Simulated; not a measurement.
CdO:
```
CELL_PARAMETERS angstrom
      0.00000     2.35293     2.35293
      2.35293     0.00000     2.35293
      2.35293     2.35293     0.00000
ATOMIC_POSITIONS crystal
  Cd 0.00000 0.00000 0.00000
  O  0.50000 0.50000 0.50000
```

Plane-wave PAW r²SCAN gives a gap of 0.09 eV without spin–orbit coupling, maximum at L, minimum at Γ.

Task: What happens when spin–orbit coupling is switched on?

Result: The gap drops by 0.01 eV, to 0.08 eV; maximum at L, minimum at Γ.

Task: Give the electron effective mass with spin–orbit coupling.

Result: 0.14 mₑ (isotropic).

Task: Give the hole effective mass with spin–orbit coupling.

Result: 0.59, 0.59, 1.6 mₑ (principal values).

Task: Give the Z2 indices of the occupied bands with spin–orbit coupling.

Result: 0;(000).

Space group Fm-3m (rock salt). The cell was relaxed with r²SCAN under the symmetry of its start; of distortions, only those at the zone centre were tested.

Potentials: the later of the program's two PAW sets.
